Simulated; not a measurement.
A starting guess for MoIr$_{3}$:

```xyz
4
Lattice="3.7795 0.0000 0.0000 0.0000 3.7795 0.0000 0.0000 0.0000 3.7795" Properties=species:S:1:pos:R:3 pbc="T T T"
Ir     0.0000     1.8898     1.8898
Ir     1.8898     1.8898     0.0000
Ir     1.8898     0.0000     1.8898
Mo     0.0000     0.0000     0.0000
```

Q: What pressure does r²SCAN in a plane-wave PAW code find here?

A: 28.1 GPa.

Q: Cell and atoms are relaxed under the start's symmetry. What changes?

A: The volume grows by 6.9 % and the energy changes by -76 meV/atom; space group Pm-3m. Structure at the end of this first relaxation, on a 9×9×9 k-mesh:
```xyz
4
Lattice="3.8640 0.0000 0.0000 0.0000 3.8640 0.0000 0.0000 0.0000 3.8640" Properties=species:S:1:pos:R:3 pbc="T T T"
Ir     0.0000     1.9320     1.9320
Ir     1.9320     1.9320     0.0000
Ir     1.9320     0.0000     1.9320
Mo     0.0000     0.0000     0.0000
```

The cell is a constructed one: a structure type filled with these elements; neither database checked (COD, Materials Project) lists it. COD files the formula under space group No. 194. Whether it is the stable phase at ambient conditions was not checked. Symmetry was held in the r²SCAN relaxation; its stability against distortions is not shown here. The run is not spin-polarised. Spin–orbit coupling is left out wherever it is not named.

Potentials: the earlier of the program's two PAW sets. The files were generated under PBE; for other functionals the program regenerates the frozen cores, and for LDA and PBEsol the local potential too.
